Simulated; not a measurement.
Input:

Relaxed SiS2 (SiS2 type, space group Ibam):

```xyz
6
Lattice="-3.1829 5.5635 2.7964 3.1829 -5.5635 2.7964 3.1829 5.5635 -2.7964" Properties=species:S:1:pos:R:3 pbc="T T T"
S      2.0274     4.4107     2.7964
S      1.1555    -1.1528     2.7964
S      2.0274     6.7162     0.0000
S      1.1555     1.1528     0.0000
Si     0.0000     0.0000     4.1945
Si     0.0000     0.0000     1.3982
```

Scan: atom 2 (S, nearest neighbour Si at 2.149 Å; its periodic images, 5.6 Å or more away, move with it) is displaced along Cartesian z, direction (0.000, 0.000, 1.000) in Cartesian axes, by s. The other atoms stay.

These are PBE (plane waves to 420 eV, PAW, scalar-relativistic) values and carry that method's errors. k mesh 6×6×6 (Γ-centred), Fermi-Dirac smearing 0.05 eV. E stands for the smeared free energy. SiS2 was relaxed with its symmetry unable to fall. This is the known chain structure of SiS2, but with too large a volume: PBE without a dispersion correction hardly binds the chains to each other, so they relax too far apart. The zero of ΔE is the undisplaced structure.

The scan covers s from -0.640 to 0.640 Å in 11 points.

Is the energy the same for equal positive and negative displacements?

Even: the same for both signs. With its periodic images moving along, the atom's site symmetry in this cell is m.

What is the force constant k = d²E/ds² of this move at s = 0?

11.1 eV/Å².

(For displaced atoms, the force is minus the slope of the energy, and its curvature is a force constant, which sets phonon frequencies.)
